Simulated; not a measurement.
The relaxed structure here is a generated cell of ScAl3: the first start was made by placing the elements on the sites of a structure type, and the end was not matched to a known phase here, so it may be hypothetical.

One stationary structure of ScAl$_{3}$. Space group Pm-3n (No. 223), A15 (Cr3Si type). These are PBEsol (plane waves to 420 eV, PAW, scalar-relativistic) values and carry that method's errors.

```cif
data_Al6Sc2
_chemical_formula_sum 'Al6 Sc2'
_space_group_name_H-M_alt 'Pm-3n'
_space_group_IT_number 223
_space_group_name_Hall '-P 4n 2 3'
_cell_length_a 5.26148
_cell_length_b 5.26148
_cell_length_c 5.26148
_cell_angle_alpha 90.000
_cell_angle_beta 90.000
_cell_angle_gamma 90.000
loop_
_atom_site_label
_atom_site_type_symbol
_atom_site_symmetry_multiplicity
_atom_site_Wyckoff_symbol
_atom_site_fract_x
_atom_site_fract_y
_atom_site_fract_z
_atom_site_occupancy
Al1 Al 6 c 0.00000 0.50000 0.25000 1
Sc1 Sc 2 a 0.00000 0.00000 0.00000 1
```

- Volume per atom = 18.21 Å³
- Band gap = zero (metallic)
- Density of states at the Fermi level = about 0.75 states/eV/atom (0.05 eV Fermi–Dirac broadening, 9×9×9 k-mesh)
- Shortest distances = Al–Al 2.63 Å; Al–Sc 2.94 Å
- k-mesh = 9×9×9

Band energies at high-symmetry points (eV from the Fermi level; labels of this space group; no spin-orbit coupling), from −5 eV up to 1.1 eV:

```tsv
point	energies
Γ	-3.68 -3.68 -3.68 -2.04 -1.49 -1.49 -0.90 -0.90 -0.90 0.82 0.82 0.82
X	-4.19 -4.19 -2.90 -2.90 -2.78 -2.78 -2.01 -2.01 -0.06 -0.06 0.04 0.04
M	-2.66 -2.51 -2.29 -2.03 -1.37 -1.37 -0.80 -0.80 0.37 0.37
R	-3.69 -3.69 0.54 0.54 0.54 0.54
```

No spin polarisation in the result.

The run could not lower the symmetry of its start; a shaken copy of this end point relaxes with PBEsol to R32 (No. 155), 0.03 eV/atom lower.
